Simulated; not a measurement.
A starting guess for AlBRu:

```
CELL_PARAMETERS angstrom
      1.57580    -6.86700     0.00000
      1.57580     6.86700     0.00000
      0.00000     0.00000     3.04430
ATOMIC_POSITIONS crystal
  Al 0.69871 0.30129 0.25000
  Al 0.30129 0.69871 0.75000
  B  0.46636 0.53364 0.75000
  B  0.53364 0.46636 0.25000
  Ru 0.08953 0.91047 0.75000
  Ru 0.91047 0.08953 0.25000
```

Task: What pressure and largest force component does the unnamed program at the PBEsol level (PAW) find here?

Result: 0.8 GPa and 0.55 eV/Å.

Task: Cell and atoms are relaxed under the start's symmetry. What changes?

Result: The volume shrinks by 0.4 % and the energy changes by -38 meV/atom; space group Cmcm. Structure at the end of this first relaxation, on a coarse k-mesh:
```
CELL_PARAMETERS angstrom
      1.42920    -6.78774     0.00000
      1.42920     6.78774     0.00000
      0.00000     0.00000     3.38346
ATOMIC_POSITIONS crystal
  Al 0.69612 0.30388 0.25000
  Al 0.30388 0.69612 0.75000
  B  0.46962 0.53038 0.75000
  B  0.53038 0.46962 0.25000
  Ru 0.09436 0.90564 0.75000
  Ru 0.90564 0.09436 0.25000
```

The start of the workflow was typed in or built on a structure type; neither database checked (COD, Materials Project) lists it. Whether it is the stable phase at ambient conditions was not checked. The cell was relaxed with PBEsol under the symmetry of its start; whether a distortion lowers the energy is not shown. The run is not spin-polarised.

Potentials: the earlier of the program's two PAW sets. The files were generated under PBE; for other functionals the program regenerates the frozen cores, and for LDA and PBEsol the local potential too.
